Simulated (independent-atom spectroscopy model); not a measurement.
**X-ray reflectivity of VO₂ / Si**

Simulated: specular X-ray reflectivity by Parratt recursion with Névot-Croce roughness and Henke factors; no beam divergence or background; θ is the grazing angle of incidence, not 2θ. Photon energy 8047.8 eV; layers from the top.

```
layer  density (g/cm³)  thickness (nm)  roughness of its top (nm)
  VO₂             3.89            3.09                       0.43
   Si             2.33       substrate                       0.85
```

```csv
θ (°),log₁₀ R
0.1,-0.02
0.15,-0.03
0.2,-0.06
0.25,-0.72
0.3,-1.15
0.35,-1.43
0.4,-1.65
0.45,-1.83
0.5,-2.00
0.55,-2.16
0.6,-2.31
0.65,-2.45
0.7,-2.59
0.75,-2.73
0.8,-2.87
0.85,-3.01
0.9,-3.16
0.95,-3.30
1,-3.44
1.05,-3.58
1.1,-3.72
1.15,-3.86
1.2,-3.99
1.25,-4.11
1.3,-4.22
1.35,-4.33
1.4,-4.42
1.45,-4.50
1.5,-4.57
1.55,-4.64
1.6,-4.71
1.65,-4.77
1.7,-4.83
1.75,-4.90
1.8,-4.96
1.85,-5.03
1.9,-5.10
1.95,-5.17
2,-5.24
2.05,-5.31
```

The reflectivity stays below one half from 0.25° on. Away from its ends the grid shows no minima deeper than 0.02 in log₁₀ R, and log₁₀ R is -5.3 at 2.05°.
